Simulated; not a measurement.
Sc₂F₂N:
```yaml
crystal:
  lattice:
    - [3.10639, 0.00000, 0.00000]
    - [-1.55320, 2.69022, 0.00000]
    - [0.00000, 0.00000, 36.00000]
  atoms:
    - { symbol: F, position: [0.00000, 0.00000, 0.42925] }
    - { symbol: Sc, position: [0.66667, 0.33333, 0.46462] }
    - { symbol: N, position: [0.00000, 0.00000, 0.50000] }
    - { symbol: Sc, position: [0.33333, 0.66667, 0.53538] }
    - { symbol: F, position: [0.00000, 0.00000, 0.57075] }
```
The run is spin-polarised, in the one order tried: ferromagnetic.
Free-standing layer in the xy plane with vacuum along z and no interaction between images.

Relaxed with r²SCAN+D4.

All from r²SCAN+D4 (plane waves, PAW), unless another level is named. Give the net moment.

0.08 μB per atom.

Give the Bader charges.

F -0.80, Sc +1.79, N -1.96 e.

Space group P-3m1 (M2XT2 MXene (hcp sites)-type). The layer was typed in or built on a layer type; whether it exists free-standing was not checked. The r²SCAN+D4 relaxation kept the symmetry of its start; whether a distortion lowers the energy is not shown. The final state is ferromagnetic, the only order run, not a proven ground state. Other orbital occupations within this spin state were not tried. No Hubbard U is applied.

Potentials: the later of the program's two PAW sets.
